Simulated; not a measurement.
## How the vibrations of Ti3Si change with volume

Level of theory: DFT LDA, scalar-relativistic, plane waves, PAW. Plane waves to 420 eV; Γ-centred k mesh 6×6×8; Fermi-Dirac smearing of 0.15 eV. No spin polarisation. Phonons by linear response, acoustic sum rule imposed.

Relaxed structure:
```cif
data_structure
_symmetry_space_group_name_H-M 'P6_3/mmc'
_symmetry_Int_Tables_number 194
_cell_length_a 5.5158
_cell_length_b 5.5158
_cell_length_c 4.4525
_cell_angle_alpha 90.000
_cell_angle_beta 90.000
_cell_angle_gamma 120.000
_cell_volume 117.31
loop_
_atom_site_label
_atom_site_type_symbol
_atom_site_symmetry_multiplicity
_atom_site_Wyckoff_symbol
_atom_site_fract_x
_atom_site_fract_y
_atom_site_fract_z
_atom_site_occupancy
Ti1 Ti 6 h 0.34273 0.17136 0.75000 1
Si1 Si 2 d 0.33333 0.66667 0.75000 1
```

In a metal, frequencies depend on the k mesh and the smearing, soft modes most.

Cells at 0.98 and 1.02 times the equilibrium volume were relaxed in shape and atoms as far as symmetry leaves them free; γ = −d ln ν / d ln V, modes matched by rank.

(1) Give the optical frequencies at Γ (cm⁻¹) at the three volumes and the mode Grüneisen parameters.

(2) What pressures hold the two strained cells, and what bulk modulus follows?

## Answers

(1)
```tsv
0.98 V	V	1.02 V	γ	degeneracy
76	77	76	-0.02	2
140	136	133	1.40	2
161	155	149	1.84	1
194	191	188	0.84	2
208	203	198	1.29	1
259	251	243	1.56	2
271	264	257	1.26	2
289	281	272	1.46	1
290	281	274	1.40	1
297	288	279	1.57	1
314	303	292	1.78	1
318	305	294	1.97	2
338	325	313	1.87	1
342	329	317	1.88	2
```

(2) 3.13 GPa at 0.98 V and -2.84 GPa at 1.02 V, so B = −dP/d ln V ≈ 149 GPa.

Wall times, where recorded: LDA fixed-volume relaxation (2 runs, 8 atoms), 23 s each; LDA cell relaxation (8 atoms), 44 s; LDA phonon run (3 runs), 2.6 to 3.3 min each. They ran on 2 threads of AMD EPYC 7R43 (Zen 3) or Arm Neoverse V1. Launch command: `dft run input.yaml --threads 2 --pin off --max-ram 6144MiB --backend cpu --events-out ev --progress --plain --runs-dir out`. This isn't a like-for-like benchmark. The hosts were shared with other jobs. The program was a development build.
